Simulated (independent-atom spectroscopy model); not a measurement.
## Sr₃CeMn₄O₁₂: electron backscattering and penetration

Material: Sr₃CeMn₄O₁₂, density 5.713 g/cm³ (from a DFT-relaxed cell). Monte Carlo simulation with 6000 electron tracks, free-atom Dirac elastic cross sections and the Joy-Luo stopping power; no straggling, secondaries or channelling.

Input settings:

```yaml
task: "sem"
elements: ["Sr", "Ce", "Mn", "O"]
counts: [3, 1, 4, 12]
density: 5.713   # g/cm^3
beam_energy: [5, 20, 25]   # keV
tilt: 70   # deg
```

Beam tilt 70° from the normal.

```
beam (keV)  backscatter coefficient  mean exit energy / beam energy  depth holding 99 % of tracks (nm)  median deposition depth (nm)  radius holding 90 % of exits (nm)
         5                     0.55                            0.78                                140                            32                                 93
        20                     0.57                            0.81                               1400                           350                                860
        25                     0.58                            0.82                               2000                           510                               1300
```

Run: 1.1 s of CPU time on 1 thread of Intel(R) Xeon(R) Processor @ 2.60GHz (shared host), peak memory 0.87 GiB.
